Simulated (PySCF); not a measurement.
A molecule has these computed properties:

| Item | Value |
|---|---|
| mean static polarisability (PBE0/def2-TZVPD, PySCF; gas phase, geometry r2SCAN-D4/def2-TZVP) | 35.9 bohr³ |
| highest occupied level (PBE/def2-TZVPD, PySCF; gas phase, geometry r2SCAN-D4/def2-TZVP) | -14.92 eV |
| highest occupied level (PBE0/def2-TZVPD, PySCF; gas phase, geometry r2SCAN-D4/def2-TZVP) | -16.39 eV |
| mean static polarisability (PBE/def2-TZVPD, PySCF; gas phase, geometry r2SCAN-D4/def2-TZVP) | 36.7 bohr³ |
| orbital gap (PBE/def2-TZVPD, PySCF; gas phase, geometry r2SCAN-D4/def2-TZVP) | 3.55 eV |
| orbital gap (PBE0/def2-TZVPD, PySCF; gas phase, geometry r2SCAN-D4/def2-TZVP) | 5.94 eV |

Q: Identify it.
A. HCl2Si+ (SMILES Cl[SiH+]Cl)
B. CHCl2+ (SMILES Cl[CH+]Cl)
C. BaCl+ (SMILES [Cl][Ba+])
D. C2H7S+ (SMILES CC[SH2+])

A: B, CHCl2+ (SMILES Cl[CH+]Cl). The others differ: BaCl+ (SMILES [Cl][Ba+]) has highest occupied level -11.07 eV (PBE/def2-TZVPD, PySCF; gas phase, geometry B3LYP-D3(BJ)/def2-TZVPD) and highest occupied level -12.29 eV (PBE0/def2-TZVPD, PySCF; gas phase, geometry B3LYP-D3(BJ)/def2-TZVPD); HCl2Si+ (SMILES Cl[SiH+]Cl) has orbital gap 4.78 eV (PBE/def2-TZVPD, PySCF; gas phase, geometry TPSSh-D3(BJ)/def2-TZVP) and mean static polarisability 46.1 bohr³ (PBE/def2-TZVPD, PySCF; gas phase, geometry TPSSh-D3(BJ)/def2-TZVP); C2H7S+ (SMILES CC[SH2+]) has orbital gap 6.73 eV (PBE/def2-TZVPD, PySCF; gas phase, geometry r2SCAN-D4/def2-SVP) and orbital gap 9.13 eV (PBE0/def2-TZVPD, PySCF; gas phase, geometry r2SCAN-D4/def2-SVP).
